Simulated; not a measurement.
CaF2:
```xyz
12
Lattice="5.9034 0.0000 0.0000 0.0000 3.5642 0.0000 0.0000 0.0000 6.9522" Properties=species:S:1:pos:R:3 pbc="T T T"
Ca     1.4789     0.8911     6.1989
Ca     4.4245     2.6732     0.7533
Ca     1.4728     2.6732     2.7228
Ca     4.4306     0.8911     4.2294
F      2.8437     0.8911     1.1313
F      3.0597     2.6732     5.8209
F      0.1080     2.6732     4.6074
F      5.7954     0.8911     2.3448
F      3.7902     2.6732     2.9498
F      2.1132     0.8911     4.0024
F      5.0649     0.8911     6.4259
F      0.8385     2.6732     0.5263
```

Cartesian axes are those of the cell as given.

Problem. Give the high-frequency dielectric tensor and the Born effective charge tensors of the independent atoms from DFPT, PBEsol in a plane-wave PAW code.

Solution. 
ε∞:
```
2.48  0.00  0.00
0.00  2.48  0.00
0.00  0.00  2.48
```
Z* of atom 1 (Ca), rows: field, columns: displacement, in e:
```
 2.40   0.00  -0.03
 0.00   2.40   0.00
-0.04   0.00   2.42
```
Z* of atom 5 (F), rows: field, columns: displacement, in e:
```
-1.22   0.00  -0.02
 0.00  -1.24   0.00
 0.00   0.00  -1.14
```
Z* of atom 9 (F), rows: field, columns: displacement, in e:
```
-1.17   0.00  -0.05
 0.00  -1.16   0.00
-0.05   0.00  -1.28
```

Space group Pnma. The workflow started from a Materials Project entry (that database holds measured and hypothetical structures alike); the Crystallography Open Database copy checked does not list it. It is not the phase usual at ambient conditions (space group No. 225). The PBEsol relaxation kept the symmetry of its start; whether a distortion lowers the energy is not shown.

Potentials: the earlier of the program's two PAW sets. The files were generated under PBE; for other functionals the program regenerates the frozen cores, and for LDA and PBEsol the local potential too.
